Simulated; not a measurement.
Hf₂SiB₂ in space group P-6m2 (No. 187; Hf on 2h, Si on 1a, B on 1b, B on 1f) at seven volumes, DFT-r²SCAN with PAW potentials, shape and atoms relaxed at each. One row is withheld.

| V (Å³/atom) | P (GPa) |
|---|---|
| 11.958 | 21.26 |
| 12.352 | ? |
| 12.746 | 6.05 |
| 13.141 | 0.00 |
| 13.535 | -5.20 |
| 13.929 | -9.68 |
| 14.323 | -13.50 |

Fit the shown pressures and predict the withheld one.

Third-order Birch–Murnaghan: P = (3/2)B₀(x^(7/2) − x^(5/2))[1 + (3/4)(B′ − 4)(x − 1)] with x = (V₀/V)^(2/3). Least squares on the six rows gives V₀ = 13.141 Å³/atom, B₀ = 186.5 GPa, B′ = 4.02. At V = 12.352, x = 1.0421 and P = 13.08 GPa. The run itself gave 13.08 GPa.

The start of the workflow was typed in or built on a structure type; neither database checked (COD, Materials Project) lists it. Whether it is the stable phase at ambient conditions was not checked. The r²SCAN relaxation kept the symmetry of its start; its stability against distortions is not shown here. No spin polarisation was allowed. Scalar-relativistic: spin–orbit coupling is off unless named, which matters more the heavier the elements.

Potentials: the earlier of the program's two PAW sets. The files were generated under PBE; for other functionals the program regenerates the frozen cores, and for LDA and PBEsol the local potential too.
